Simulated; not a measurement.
# ZrCd$_{3}$: frozen-core PAW against all-electron methods

```yaml
crystal:
  lattice:
    - [4.41510, 0.00000, 0.00000]
    - [0.00000, 4.41510, 0.00000]
    - [0.00000, 0.00000, 4.22086]
  atoms:
    - { symbol: Zr, position: [0.00000, 0.00000, 0.00000] }
    - { symbol: Cd, position: [0.00000, 0.50000, 0.50000] }
    - { symbol: Cd, position: [0.50000, 0.00000, 0.50000] }
    - { symbol: Cd, position: [0.50000, 0.50000, 0.00000] }
```

Atoms are numbered in the order listed.

Conventional cell: a = 4.415 Å, b = 4.415 Å, c = 4.221 Å, α = 90.00°, β = 90.00°, γ = 90.00°. Zr (atom 1) is surrounded by 12 Cd at 3.05 to 3.12 Å. Cd (atom 2) is surrounded by 4 Zr at 3.05 Å and 8 Cd at 3.05 to 3.12 Å. Cd (atom 4) has 8 Cd at 3.05 Å and 4 Zr at 3.12 Å as nearest neighbours.

The cell is COD entry 2106135, as deposited and not checked against the literature; nothing was relaxed. The listed cell was then made from it by scaling, straining or moving an atom.

Levels of theory: DFT, PBEsol, PAW with the program's default frozen-core files, scalar-relativistic; DFT, PBEsol, all-electron PAW with datasets made for the crystal, scalar-relativistic; DFT, PBEsol, all-electron LAPW, scalar-relativistic.

For PAW: a Γ-centred 9×9×10 k mesh, Fermi–Dirac smearing of 0.05 eV, cutoff 420 eV, no spin polarisation; the PAW files were made with PBE, and the program remakes their frozen cores for this functional. The crystal-made all-electron datasets (AE datasets) take a cutoff of 260 eV at this cell. LAPW targets a basis error of 1 meV/atom. The runs share mesh, smearing and spin set-up. Plane-wave (PAW) pressures include the program's estimate of the Pulay term.

Stress and pressure are positive in compression.

Spin–orbit coupling is left out, which moves gradients at and beside heavy atoms by some per cent and at worst by a factor of two.

In a metal, gradients converge slowly with the k mesh: the values move by tens of per cent from one mesh to another, at times in sign, so only the comparison on one mesh counts.

```json
{"quantity": "pressure (GPa)", "PAW": "-0.54", "AE datasets": "-0.54", "LAPW": "-0.54"}
{"quantity": "stress xx (GPa)", "PAW": "-0.83", "AE datasets": "-0.83", "LAPW": "-0.83"}
{"quantity": "stress zz (GPa)", "PAW": "0.05", "AE datasets": "0.05", "LAPW": "0.05"}
{"quantity": "largest principal field gradient Vzz at Zr1 (10²¹ V/m²)", "PAW": "-1.64", "AE datasets": "-1.65", "LAPW": "–"}
{"quantity": "largest principal field gradient Vzz at Cd2 (10²¹ V/m²)", "PAW": "8.25", "AE datasets": "8.52", "LAPW": "–"}
{"quantity": "largest principal field gradient Vzz at Cd4 (10²¹ V/m²)", "PAW": "9.79", "AE datasets": "10.07", "LAPW": "–"}
```

PAW's pressure differs from the LAPW value by about 0.01 GPa or less. Datasets made for the crystal and LAPW share parts of one code, so their agreement isn't an independent check.

Cost: 3 timed runs behind this (inputs of 4 atoms) took 22 s to 1.9 min of wall time each, on one thread of Arm Neoverse V2. Launch command: `dft run input.yaml --threads 1 --pin off --max-ram 4096MiB --backend cpu --events-out ev --progress --plain --runs-dir out`. The hosts were shared with other jobs. The program was a development build.
